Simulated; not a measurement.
## A plane-wave run on TlS

The input, for the program (plane waves, PAW):

```yaml
crystal:
  lattice:
    - [2.11497973, 3.7656762, 0.06109824]
    - [-1.92479561, 3.65587332, 0.05457641]
    - [0.02325522, 0.23815263, 14.74139958]
  atoms:
    - { symbol: Tl, position: [0.339622, 0.335609, 0.10222] }
    - { symbol: Tl, position: [0.680803, 0.66171, 0.594186] }
    - { symbol: Tl, position: [0.313077, 0.375023, 0.399395] }
    - { symbol: Tl, position: [0.661187, 0.669724, 0.892202] }
    - { symbol: S, position: [0.96171, 0.056646, 0.996701] }
    - { symbol: S, position: [0.00629, 0.006717, 0.507391] }
    - { symbol: S, position: [0.654004, 0.681339, 0.25472] }
    - { symbol: S, position: [0.314011, 0.333968, 0.751144] }
kpoints:
  mp_grid: { grid: [5, 5, 2], shift: [0.0, 0.0, 0.0] }
magnetization:
  spin_polarized: false
scf:
  occupations: { method: fermi_dirac }
  lower_state_search: "off"
  max_iter: 200
hamiltonian:
  pseudopotentials: { kind: paw }
  xc: pbe
basis:
  ecutwfc: 420
  fft_grid_basis: typed
output:
  forces: true
  stress: true
  eigenvalues: true
  bader: true
  populations: true
  elf: true
  write_potential: true
  volumetric_format: npy
  dos:
    e_range: [-12, 8]
    de: 0.05
    projected: { site_lists: { S: [S], Tl: [Tl] } }
checkpoint:
  read: saved_state
```

The saved state is an earlier solution for the same cell, perhaps on another mesh. 

Excerpt of what it printed:

```
Free energy (F): -49384.6607 eV
Harris-Foulkes:  -49384.6607 eV  (|F-HF|=2.74e-8)
Internal energy: -49384.5099 eV  (E = F + TS)
E sigma→0 (E₀):  -49384.5853 eV
Entropy (-TS):   -0.1509 eV (-18.857 meV/atom)
Fermi energy:    6.3286 eV
--- Per-component energies (eV) ---
  E_band       = -122.6959
  E_kinetic    = 1755.7974
  E_local      = -4841.5465  (includes V_loc(G=0)·N_el)
  E_nonlocal   = 1386.4022
  E_hartree    = 1802.1630
  E_xc         = -1303.5217
  E_vxc        = -907.8998  (∫ρ·V_xc dr)
  E_paw        = -43063.6661  (= ΣΔE_a)
  E_vpaw       = -1119.7760  (= ΣTr[D̂ρ^β])
  E_aug_tail   = 0.0001  (compensation charges beyond the density's cutoff)
  E_ewald      = -5120.1383
  E_smearing   = -0.1509  (= −TS)
--- Forces (eV/Å), atoms counted from 1 ---
  atom   1  Tl    -0.2828    -0.2102     1.5857
  atom   2  Tl    -0.3467     0.1457     2.0396
  atom   3  Tl     0.3293    -0.0460    -1.9121
  atom   4  Tl    -0.4840     0.4006    -1.8405
  atom   5  S      0.7758    -0.1523    -0.0044
  atom   6  S      0.0011    -0.0680    -0.3252
  atom   7  S     -0.0953     0.0741     0.1096
  atom   8  S      0.1027    -0.1440     0.3472
--- Stress (GPa, compression-positive) ---
        1.9357      -0.7763      -0.7106
       -0.7763       0.5770      -0.0502
       -0.7106      -0.0502      -3.2011
  P = ⅓ Tr σ = -0.2295 GPa (-2.295 kbar)
--- Löwdin populations: 8 sites ---
  site symbol       q [e]
     0     Tl     12.7692
     1     Tl     12.7622
     2     Tl     12.7810
     3     Tl     12.7374
     4      S      6.1571
     5      S      6.1256
     6      S      6.2497
     7      S      6.2520
  spilling = 0.0022 (of n_electrons = 76.0000)
--- Bader charges: 8 sites ---
  site symbol  charge [e]  shift [e]
     0     Tl      0.6699     0.0000
     1     Tl      0.6962     0.0002
     2     Tl      0.6594     0.0000
     3     Tl      0.7281     0.0003
     4      S     -0.7061     0.0003
     5      S     -0.6928     0.0002
     6      S     -0.6842     0.0000
     7      S     -0.6705     0.0000
```

Total energies depend on the potentials used, so only differences within one code and one set of settings carry meaning.

Origin: a known structure type with other elements, at an estimated volume, so it need not be a known compound. 

Cost: the run behind this (8 atoms in its input) took 83 s on one thread (processor not recorded). The program was a development build.
